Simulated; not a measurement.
Polymorphs of AlP, each relaxed with the unnamed program at the PBEsol level (PAW):

A: zinc blende (F-43m)
a = b = c = 5.4704 Å, α = β = γ = 90.00°

| atom | site | symmetry | x | y | z |
|---|---|---|---|---|---|
| P | 4c | -43m | 0.2500 | 0.2500 | 0.2500 |
| Al | 4a | -43m | 0.0000 | 0.0000 | 0.0000 |

B: CsCl type (Pm-3m)
a = b = c = 3.0906 Å, α = β = γ = 90.00°

```
atom  site  symmetry       x       y       z
----  ----  --------  ------  ------  ------
Al      1a      m-3m  0.0000  0.0000  0.0000
P       1b      m-3m  0.5000  0.5000  0.5000
```

C: P6_222
a = 3.8212 Å, b = 3.8212 Å, c = 8.6325 Å, α = 90.00°, β = 90.00°, γ = 120.00°

```csv
atom,site,symmetry,x,y,z
Al,3d,222,0.5000,0.0000,0.5000
P,3c,222,0.5000,0.0000,0.0000
```

### Question
Order them by energy per atom at 0 K (lowest first) at the level PBEsol.

### Answer
A (+0 meV/atom), C (+170 meV/atom), B (+622 meV/atom)

### Question
Give each one's gap.

### Answer
A 1.45 eV; B no gap; C 0.84 eV.

Typed or built starts, not in the databases checked: B; C. Not the usual ambient phase: B; C. Unstable at this level: B. All cells were relaxed under the symmetry of their starts (and spin orders); stability against distortions was not tested throughout.

Energies hold the estimated change up to a 700 eV cutoff; steps of a few meV lie near the error of the meshes.

Potentials: the later of the program's two PAW sets.
